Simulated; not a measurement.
Geometry optimisation: input, command and trajectory.

```yaml
crystal:
  lattice:
    - [2.2233829654, 1.2836707536, 7.2965978678]
    - [-2.2233829654, 1.2836707536, 7.2965978678]
    - [0.0, -2.5673415072, 7.2965978678]
  atoms:
    - { symbol: In, position: [0.5007126257, 0.5007126257, 0.5007126257] }
    - { symbol: Ga, position: [6.39493e-05, 6.39493e-05, 6.39493e-05] }
    - { symbol: Bi, position: [0.11936314, 0.11936314, 0.11936314] }
    - { symbol: Bi, position: [0.629859285, 0.629859285, 0.629859285] }
basis:
  ecutwfc: 420
kpoints:
  mp_grid: { grid: [12, 12, 12] }
hamiltonian:
  xc: pbesol
scf:
  occupations: { method: gaussian, width: 0.1 }
output:
  forces: true
  stress: true
  eigenvalues: true
relax:
  adjacent_minimum: "off"
  f_tol: 0.01
  max_steps: 60
  cell: { stress_tol: 0.1 }
```

```bash
dft run input.yaml --threads 1 --pin off --max-ram 2560MiB --backend cpu --events-out ev --progress --plain --runs-dir out
```

These are results of DFT PBEsol, scalar-relativistic, plane waves, PAW, not measurements.

Of 6 frames 6 are shown, positions in Å and forces in eV/Å; the SCF threshold varies from step to step. Steps run on the plane waves of an earlier cell, with a Pulay correction in the pressure. The basis is chosen afresh for the last frame, the zero of the energies, and at times for earlier ones too; energy and pressure step there, also at an unchanged geometry.

```xyz
4
Lattice="2.2234 1.2837 7.2966 -2.2234 1.2837 7.2966 0.0000 -2.5673 7.2966" Properties=species:S:1:pos:R:3:forces:R:3 pbc="T T T" step=1 free_energy_over_end_meV_per_atom=55.47 pressure_GPa=5.41
In    0.0000    0.0000   10.9605    0.0000    0.0000    0.2085
Ga    0.0000    0.0000    0.0014    0.0000    0.0000   -0.2836
Bi    0.0000    0.0000    2.6128    0.0000    0.0000    0.1755
Bi    0.0000    0.0000   13.7875    0.0000    0.0000   -0.1005
4
Lattice="2.3299 1.3452 7.6455 -2.3299 1.3452 7.6455 0.0000 -2.6904 7.6455" Properties=species:S:1:pos:R:3:forces:R:3 pbc="T T T" step=2 free_energy_over_end_meV_per_atom=6.03 pressure_GPa=-1.17
In    0.0000    0.0000   11.5165    0.0000    0.0000   -0.1852
Ga    0.0000    0.0000   -0.0229    0.0000    0.0000    0.0590
Bi    0.0000    0.0000    2.7369    0.0000    0.0000    0.1597
Bi    0.0000    0.0000   14.4400    0.0000    0.0000   -0.0335
4
Lattice="2.3100 1.3337 7.5851 -2.3100 1.3337 7.5851 0.0000 -2.6674 7.5851" Properties=species:S:1:pos:R:3:forces:R:3 pbc="T T T" step=3 free_energy_over_end_meV_per_atom=0.83 pressure_GPa=-0.24
In    0.0000    0.0000   11.4002    0.0000    0.0000   -0.0044
Ga    0.0000    0.0000   -0.0038    0.0000    0.0000   -0.0392
Bi    0.0000    0.0000    2.7393    0.0000    0.0000   -0.0151
Bi    0.0000    0.0000   14.3084    0.0000    0.0000    0.0587
4
Lattice="2.3062 1.3315 7.5562 -2.3062 1.3315 7.5562 0.0000 -2.6629 7.5562" Properties=species:S:1:pos:R:3:forces:R:3 pbc="T T T" step=4 free_energy_over_end_meV_per_atom=0.54 pressure_GPa=0.02
In    0.0000    0.0000   11.3573    0.0000    0.0000    0.0102
Ga    0.0000    0.0000   -0.0121    0.0000    0.0000    0.0019
Bi    0.0000    0.0000    2.7235    0.0000    0.0000    0.0172
Bi    0.0000    0.0000   14.2670    0.0000    0.0000   -0.0293
4
Lattice="2.3056 1.3311 7.5638 -2.3056 1.3311 7.5638 0.0000 -2.6623 7.5638" Properties=species:S:1:pos:R:3:forces:R:3 pbc="T T T" step=5 free_energy_over_end_meV_per_atom=0.51 pressure_GPa=0.00
In    0.0000    0.0000   11.3702    0.0000    0.0000   -0.0017
Ga    0.0000    0.0000   -0.0106    0.0000    0.0000   -0.0004
Bi    0.0000    0.0000    2.7280    0.0000    0.0000   -0.0001
Bi    0.0000    0.0000   14.2767    0.0000    0.0000    0.0022
4
Lattice="2.3056 1.3311 7.5638 -2.3056 1.3311 7.5638 0.0000 -2.6623 7.5638" Properties=species:S:1:pos:R:3:forces:R:3 pbc="T T T" step=6 free_energy_over_end_meV_per_atom=0.00 pressure_GPa=-0.01
In    0.0000    0.0000   11.3702    0.0000    0.0000   -0.0018
Ga    0.0000    0.0000   -0.0106    0.0000    0.0000   -0.0003
Bi    0.0000    0.0000    2.7280    0.0000    0.0000   -0.0001
Bi    0.0000    0.0000   14.2767    0.0000    0.0000    0.0022
```

Time: 11 min on 1 thread of Arm Neoverse V1, on a shared host, peak memory 0.91 GiB.

Spin–orbit coupling is left out, which can shift energies with elements as heavy as these.